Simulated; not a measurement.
## SnTeCl2: balancing the decomposition

Method: DFT PBE, scalar-relativistic, plane waves, PAW. All cells share a 420 eV cutoff and Γ-centred k meshes spaced at most about 0.3 Å⁻¹ (about 0.25 or finer for metals, 2π included). No spin polarisation.

The zero of energy is the elements' standard structures at the same level (Cl₂ as a molecule); no fitted shifts are applied. The references include grey tin.

Temperature and zero-point effects are left out. Weakly bound directions are ill-defined at this level, which has no dispersion term (SnTeCl2 P4/mmm, SnCl2 Pnma). Spin–orbit coupling, which can matter for Te, is left out. The reference form of Te is held partly by dispersion forces, which this level lacks.

A trial structure of SnTeCl2 (reached from: TiAlAu2 type (P4/mmm); relaxed: space group P4/mmm (No. 123), a = 3.394 Å, c = 12.312 Å) has a formation energy of -0.462 eV/atom. At its composition the lowest mixture among the elements and 5 reference phases computed alike (others may be missing) consists of these:

```json
{"phase": "Te (solid)", "source": "element", "ΔE_f (eV/atom)": "0.000"}
{"phase": "SnCl2 (Pnma)", "source": "Materials Project", "ΔE_f (eV/atom)": "-1.047"}
```

Question: Write the balanced decomposition and find its energy per atom, per formula unit and per mole of formula units.

Answer: Balancing Sn, Te and Cl gives SnTeCl2 → Te + SnCl2. The left side holds 4 atoms, and the products take 1/4 (Te) and 3/4 (SnCl2) of them. The mixture therefore lies at 1/4 × (0.000) + 3/4 × (-1.047) = -0.785 eV/atom. The reaction energy is -0.785 − (-0.462) = -0.323 eV/atom. Times 4 atoms that is -1.292 eV per SnTeCl2, and times 96.485 it is -125 kJ per mole of SnTeCl2. Decomposition is downhill, so the trial structure is unstable against this mixture.
